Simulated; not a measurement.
Input:

Input:
```yaml
crystal:
  lattice:
    - [0.0, 3.129967883, 3.129967883]
    - [3.129967883, 0.0, 3.129967883]
    - [3.129967883, 3.129967883, 0.0]
  atoms:
    - { symbol: Li, position: [0.25, 0.25, 0.25] }
    - { symbol: Li, position: [0.75, 0.75, 0.75] }
    - { symbol: Li, position: [0.5, 0.5, 0.5] }
    - { symbol: Au, position: [0.0, 0.0, 0.0] }
kpoints:
  mp_grid: { grid: [11, 11, 11] }
hamiltonian:
  xc: r2scan
  pseudopotentials: { kind: paw }
scf:
  occupations: { method: gaussian, width: 0.1 }
relax:
  f_tol: 0.01
  max_steps: 60
  cell: { stress_tol: 0.015 }
output: { eigenvalues: true }
```

Output (shortened):

```
Pseudopotential: Li, paw, valence charge 3
Pseudopotential: Au, paw, valence charge 19
Functional definition: r2SCAN
Crystal: 4 atoms, lattice volume = 61.327 Å³
Basis set: ecut = 500 eV, 1471 PW (Γ), exchange–correlation on 144×144×144 points (64 copies of the dense FFT grid, shifted against one another)
Bands: 18, of which v1, the nominal top of the filled ones, is band 14 counted from 1 (13 counted from 0)
Symmetry: 48 space group operations
Space group: Fm-3m (ITA 225), of the structure as read, at distance tolerance 3.9e-5 Å
k-points: 56 of 1331
SCF iter   1: F=—  HF=-13780.440771 eV  |F-HF|=—  |Δ(HF+E_count)|=         —  Δρ=6.62e-3  dr2=4.40e-2  dr2_τ=1.60e-2  ethr=1.77e-3  ⟨swp⟩=4.0  Hψ=4094  notcnv=0
preconditioner: auto → Kerker (q_TF=auto, 2.394 Å⁻¹)
SCF iter   2: F=—  HF=-13780.469867 eV  |F-HF|=—  |Δ(HF+E_count)|=   2.91e-2  Δρ=2.60e-3  dr2=7.88e-3  dr2_τ=8.67e-4  ethr=1.57e-4  ⟨swp⟩=2.1  Hψ=2067  notcnv=0  defer=14
SCF iter   3: F=—  HF=-13780.470033 eV  |F-HF|=—  |Δ(HF+E_count)|=   1.67e-4  Δρ=1.34e-3  dr2=1.80e-3  dr2_τ=5.51e-5  ethr=2.82e-5  ⟨swp⟩=2.3  Hψ=1287  notcnv=0  defer=14
SCF iter   4: F=—  HF=-13780.470227 eV  |F-HF|=—  |Δ(HF+E_count)|=   1.94e-4  Δρ=3.79e-4  dr2=1.28e-4  dr2_τ=3.46e-6  ethr=6.43e-6  ⟨swp⟩=2.3  Hψ=1485  notcnv=0  defer=14
SCF iter   5: F=—  HF=-13780.470275 eV  |F-HF|=—  |Δ(HF+E_count)|=   4.80e-5  Δρ=1.34e-4  dr2=1.08e-5  dr2_τ=4.15e-7  ethr=4.57e-7  ⟨swp⟩=2.0  Hψ=1441  notcnv=0  defer=14
SCF iter   6: F=—  HF=-13780.470260 eV  |F-HF|=—  |Δ(HF+E_count)|=   1.47e-5  Δρ=3.57e-5  dr2=1.58e-6  dr2_τ=5.11e-8  ethr=3.87e-8  ⟨swp⟩=2.0  Hψ=1381  notcnv=0  defer=14
SCF iter   7: F=—  HF=-13780.470260 eV  |F-HF|=—  |Δ(HF+E_count)|=   5.21e-8  Δρ=1.10e-5  dr2=1.36e-7  dr2_τ=5.51e-9  ethr=5.63e-9  ⟨swp⟩=2.1  Hψ=1326  notcnv=0  defer=14
SCF iter   8: F=-13780.470260 eV  HF=-13780.470260 eV  |F-HF|=9.52e-9  |Δ(HF+E_count)|=   5.51e-9  Δρ=4.61e-6  dr2=2.63e-8  dr2_τ=1.33e-9  ethr=3.57e-10  ⟨swp⟩=5.6  Hψ=3808  notcnv=0
SCF 1 converged in 8 iterations: F = -13780.470260 eV  dr2 = 2.63e-8
relax step   1: F+E_penalty+E_count = -13780.47026016 eV  Δ(F+E_penalty+E_count) = +0.000e0 eV  max|allowed force component| = 4.626e-18 eV/Å  Δτ_max = 0.0000 Å  P = -0.058 GPa  Ω = 61.327 Å³  (8 SCF iters, dr2 threshold 1.00e-7 eV, accepted)
Crystal: 4 atoms, lattice volume = 61.213 Å³
iter 1 solved again at ethr=1.40e-7 eV; its pass at ethr=3.10e-3 eV (dr2=3.92e-5 eV) is discarded
SCF iter   1: F=—  HF=-13780.470186 eV  |F-HF|=—  |Δ(HF+E_count)|=         —  Δρ=2.09e-4  dr2=5.09e-5  dr2_τ=8.89e-5  ethr=1.40e-7  ⟨swp⟩=2.0  Hψ=4640  notcnv=0
preconditioner: auto → Kerker (q_TF=auto, 2.395 Å⁻¹)
SCF iter   2: F=—  HF=-13780.470302 eV  |F-HF|=—  |Δ(HF+E_count)|=   1.16e-4  Δρ=8.22e-5  dr2=6.27e-6  dr2_τ=1.08e-6  ethr=1.40e-7  ⟨swp⟩=2.2  Hψ=1457  notcnv=0
SCF iter   3: F=—  HF=-13780.470298 eV  |F-HF|=—  |Δ(HF+E_count)|=   3.66e-6  Δρ=4.10e-5  dr2=1.58e-6  dr2_τ=7.57e-8  ethr=2.24e-8  ⟨swp⟩=1.0  Hψ=1008  notcnv=0
SCF iter   4: F=—  HF=-13780.470298 eV  |F-HF|=—  |Δ(HF+E_count)|=   3.34e-7  Δρ=1.02e-5  dr2=5.74e-8  dr2_τ=3.25e-9  ethr=5.66e-9  ⟨swp⟩=2.1  Hψ=1446  notcnv=0
SCF iter   5: F=-13780.470298 eV  HF=-13780.470298 eV  |F-HF|=2.52e-9  |Δ(HF+E_count)|=   1.52e-8  Δρ=2.74e-6  dr2=6.75e-9  dr2_τ=6.68e-10  ethr=3.04e-11  ⟨swp⟩=4.5  Hψ=3612  notcnv=0
SCF 2 converged in 5 iterations: F = -13780.470298 eV  dr2 = 6.75e-9
relax step   2: F+E_penalty+E_count = -13780.47029774 eV  Δ(F+E_penalty+E_count) = -3.759e-5 eV  max|allowed force component| = 9.830e-17 eV/Å  Δτ_max = 0.0000 Å  P = +0.009 GPa  Ω = 61.213 Å³  energy of the carried Pulay correction = +2.017e-5 eV  (5 SCF …
Crystal: 4 atoms, lattice volume = 61.213 Å³
iter 1 solved again at ethr=5.98e-8 eV; its pass at ethr=3.10e-3 eV (dr2=1.67e-5 eV) is discarded
SCF iter   1: F=—  HF=-13780.470281 eV  |F-HF|=—  |Δ(HF+E_count)|=         —  Δρ=3.31e-6  dr2=6.37e-9  dr2_τ=4.24e-9  ethr=5.98e-8  ⟨swp⟩=3.0  Hψ=6832  notcnv=0
preconditioner: auto → Kerker (q_TF=auto, 2.395 Å⁻¹)
SCF iter   2: F=—  HF=-13780.470280 eV  |F-HF|=—  |Δ(HF+E_count)|=   9.39e-7  Δρ=1.88e-6  dr2=2.08e-9  dr2_τ=3.65e-10  ethr=2.28e-11  ⟨swp⟩=2.2  Hψ=1793  notcnv=0
SCF iter   3: F=—  HF=-13780.470280 eV  |F-HF|=—  |Δ(HF+E_count)|=   1.10e-9  Δρ=5.73e-7  dr2=3.97e-10  dr2_τ=1.59e-11  ethr=7.43e-12  ⟨swp⟩=2.0  Hψ=1395  notcnv=0
SCF iter   4: F=—  HF=-13780.470280 eV  |F-HF|=—  |Δ(HF+E_count)|=  1.47e-10  Δρ=1.59e-7  dr2=2.69e-11  dr2_τ=2.24e-12  ethr=1.42e-12  ⟨swp⟩=2.0  Hψ=1454  notcnv=0
SCF iter   5: F=-13780.470280 eV  HF=-13780.470280 eV  |F-HF|=1.82e-11  |Δ(HF+E_count)|=  7.28e-12  Δρ=5.18e-8  dr2=2.53e-12  dr2_τ=1.33e-13  ethr=1.00e-12  ⟨swp⟩=4.2  Hψ=4214  notcnv=0
SCF 3 converged in 5 iterations: F = -13780.470280 eV  dr2 = 2.53e-12
relax step   3: F+E_penalty+E_count = -13780.47028033 eV  Δ(F+E_penalty+E_count) = +1.741e-5 eV  max|allowed force component| = 1.122e-16 eV/Å  Δτ_max = 0.0000 Å  P = +0.009 GPa  Ω = 61.213 Å³  stress off target by 9.00e-3 GPa  SCF on the basis re-selected at …
basis re-selected at this cell: Δ(F+E_penalty+E_count) = +1.741e-5 eV, ΔP =  0.000 GPa vs the last step
the relaxation is at rest under the 48 symmetry operations that the run kept from its start: a minimum is not shown …
SCF converged after 5 iterations
Stability not checked: this state was not tested for a lower state beside it, because too few of the mixer's solves of this state at the end of the SCF gave a …
Free energy (F): -13780.470280 eV
Harris-Foulkes:  -13780.470280 eV  (|F-HF|=1.82e-11)
Internal energy: -13780.464993 eV  (E = F + TS)
E sigma→0 (E₀):  -13780.467637 eV
Entropy (-TS):   -0.005287 eV (-1.322 meV/atom)
Fermi energy:    7.249262 eV
--- Per-component energies (eV) ---
  E_band       = -708.850789
  E_kinetic    = 672.002557
  E_local      = -3243.961257  (includes V_loc(G=0)·N_el)
  E_nonlocal   = -27.019669
  E_hartree    = 1320.374599
  E_xc         = -249.793921
  E_vxc        = -353.917059  (∫ρ·V_xc dr)
  E_paw        = -9795.413458  (= ΣΔE_a)
  E_vpaw       = -421.773464  (= ΣTr[D̂ρ^β])
  E_aug_tail   = 0.000383  (compensation charges beyond the density's cutoff)
  E_vtau       = 25.068480  (kinetic-family band-sum trace: ∫τ·v_τ [+ j·A + Jᵃ·Aᵃ] dr)
  E_ewald      = -2456.477902
  E_core_change = -0.176324  (= ΣΔE_core)
  E_smearing   = -0.005287  (= −TS)
  E_closure    = 0.000000  (closes the sum)
  Σ components = -13780.470280   (vs F -13780.470280, Δ=0.00e0)
  [band-id]    e_kinetic+e_local+e_nonlocal+2·e_hartree+e_vxc+e_vpaw+e_augmentation_tail+e_vtau = -708.850832   (vs E_band -708.850789, Δ=-4.33e-5)
--- Forces (eV/Å), atoms counted from 1 ---
  atom   1  Li     0.00000000     0.00000000     0.00000000
  atom   2  Li     0.00000000     0.00000000     0.00000000
  atom   3  Li     0.00000000     0.00000000     0.00000000
  atom   4  Au     0.00000000     0.00000000     0.00000000
  max |Σ_I F_I| component: 2.31e-17 eV/Å
--- Stress (GPa, compression-positive) ---
        0.008996       0.000000       0.000000
        0.000000       0.008996       0.000000
        0.000000       0.000000       0.008996
  P = ⅓ Tr σ = 0.0090 GPa (0.090 kbar)
--- Band table (eV; the first three rows and the last of 56) ---
  k-point 0: bands = ["-100.7146", "-51.5305", "-51.5305", "-51.5305", "-40.7983", "-40.1798", "-40.1651", "0.7414", "2.4075", "2.4075", "2.4075", "2.8009", "2.8009", "11.5054", "11.5054", "11.5054", "13.6383", "13.6383"]
  k-point 1: bands = ["-100.7146", "-51.5306", "-51.5305", "-51.5305", "-40.7982", "-40.1796", "-40.1654", "0.8224", "2.4144", "2.4256", "2.4256", "2.7920", "2.7920", "10.5309", "11.3664", "11.3664", "13.8601", "13.8601"]
  k-point 2: bands = ["-100.7146", "-51.5307", "-51.5306", "-51.5306", "-40.7979", "-40.1787", "-40.1664", "1.0544", "2.4452", "2.4639", "2.4639", "2.7809", "2.7809", "8.9540", "11.0824", "11.0824", "13.5758", "13.5758"]
  k-point 55: bands = ["-100.7146", "-51.5311", "-51.5310", "-51.5308", "-40.7965", "-40.1731", "-40.1726", "2.3595", "2.5476", "2.6507", "2.6765", "2.9076", "3.5580", "6.4820", "6.5400", "7.5297", "13.3686", "15.0762"]
--- Relaxed structure (2 steps of the walk, 2 accepted, 1 SCFs on fresh bases) ---
  F+E_penalty+E_count = -13780.47028033 eV   max|allowed force component| = 1.122e-16 eV/Å   (the final SCF, on the basis selected at the relaxed cell)
  cell:  # Å, volume = 61.2131 Å³
    - [0.0, 3.128034317348333, 3.128034317348333]
    - [3.128034317348333, 0.0, 3.128034317348333]
    - [3.128034317348333, 3.128034317348333, 0.0]
  atoms:
    - { symbol: Li, position: [0.25, 0.25, 0.25] }
    - { symbol: Li, position: [0.7500000000000001, 0.7500000000000001, 0.7500000000000001] }
    - { symbol: Li, position: [0.5, 0.5, 0.5] }
    - { symbol: Au, position: [0.0, 0.0, 0.0] }
```

Cost: about 14 core-seconds (a rough figure) on shared cores.

The first step of the workflow began from a Materials Project structure, measured or hypothetical; the Crystallography Open Database files this formula in space group No. 225, but the cells were not matched. Whether it is the stable phase at ambient conditions was not checked. The r²SCAN relaxation kept the symmetry of its start; its stability against distortions is not shown here. Scalar-relativistic: spin–orbit coupling is off unless named, which matters more the heavier the elements.

Potentials: the later of the program's two PAW sets.

The program is a plane-wave DFT code.
